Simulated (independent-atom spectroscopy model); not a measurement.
Simulated microprobe data: single-scattering Monte Carlo (8000 tracks, Dirac elastic cross sections, Joy-Luo stopping), k-ratios against notional pure-element standards, absorption on the way out, no fluorescence or Coster-Kronig feeding. H to Be give no line.

Problem. At 10 keV and take-off angle 52.5° a compound of density 6.665 g/cm³ gives the k-ratios Ti Kα 0.475, Sn Lα 0.509. It holds only these elements. What is its simplest formula?

Solution. The composition follows by iterating the matrix correction: Ti₂Sn, with mass fractions Ti 44.7 %, Sn 55.3 %. The matrix corrections, mass fraction over k-ratio, are Ti 0.94, Sn 1.09; the escaping fractions of the generated X-rays are Ti 0.95, Sn 0.97.

Run: 0.39 s of CPU time on 1 thread of Intel(R) Xeon(R) Processor @ 2.60GHz (shared host), peak memory 0.87 GiB. The time includes the standards where they had not yet been cached.
